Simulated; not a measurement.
O2 structure problem

A model phase of O$_{2}$ is hexagonal.

Simulated powder pattern, Cu Kα, λ = 1.54184 Å (kinematic, ideal powder, no thermal factors, no anomalous dispersion; the 18 strongest lines at most, above 1 %, up to 2θ = 90°):

| 2θ (°) | I/Imax (%) |
|---|---|
| 27.83 | 100 |
| 49.23 | 14 |
| 57.50 | 7.6 |
| 64.05 | 4.4 |
| 71.22 | 2.8 |
| 78.10 | 4.0 |
| 79.03 | 4.3 |

Q: What lattice and cell parameters give these lines?

A: Centring P, a = b = 6.411 Å, c = 1.506 Å, α = β = 90.00°, γ = 120.00°. Lines: 27.83° (1 1 -2 0), 49.23° (3 0 -3 0), 57.50° (2 2 -4 0), 64.05° (1 0 -1 1), 71.22° (2 0 -2 1), 78.10° (2 1 -3 1), 79.03° (4 1 -5 0). The structure behind the pattern has space group P6/mmm (No. 191); the lines alone need not fix it.

Relaxed structure: PBE, spin-polarised, without moments, no dispersion term. These elements were put into this structure type; it need not be a real phase. Worked out with spglib and pymatgen to 0.01 Å.
